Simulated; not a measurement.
Q: Each is relaxed and computed with plane-wave PAW r²SCAN. Which is the only one with a gap?
A) Fe3Si, P4/mmm (Fe on 2h, Fe on 1b, Si on 1a)
B) AlN, P4/mmm (Al on 1c, N on 1a)
C) TbAl2Ge2, P-3m1 (Tb on 1a, Al on 2d, Ge on 2d)
D) MgAl2Ge2, P-3m1 (Mg on 1a, Al on 2d, Ge on 2d)

A: B, AlN, P4/mmm (Al on 1c, N on 1a). AlN: gap 0.85 eV (indirect); Fe3Si: metal; TbAl2Ge2: metal; MgAl2Ge2: metal. The 4f shell is in the valence, and the state reached may lie above the lowest one. Spin orders computed, not proven ground states: Fe3Si, P4/mmm (Fe on 2h, Fe on 1b, Si on 1a) ferromagnetic; TbAl2Ge2, P-3m1 (Tb on 1a, Al on 2d, Ge on 2d) ferromagnetic. Constructed cells (a structure type filled with these elements, in neither database checked): AlN, P4/mmm (Al on 1c, N on 1a). Not the usual ambient phase: AlN, P4/mmm (Al on 1c, N on 1a). Standing as an ambient phase not checked: Fe3Si, P4/mmm (Fe on 2h, Fe on 1b, Si on 1a); TbAl2Ge2, P-3m1 (Tb on 1a, Al on 2d, Ge on 2d); MgAl2Ge2, P-3m1 (Mg on 1a, Al on 2d, Ge on 2d). Weakly bound layers, chains or molecules computed without a dispersion correction, so cells and soft constants are ill determined: AlN, P4/mmm (Al on 1c, N on 1a). Unstable at this level: AlN, P4/mmm (Al on 1c, N on 1a). All cells were relaxed under the symmetry of their starts (and spin orders); stability against distortions was not tested throughout. No Hubbard U is applied. Spin–orbit coupling is left out wherever it is not named.

Potentials: the later of the program's two PAW sets.
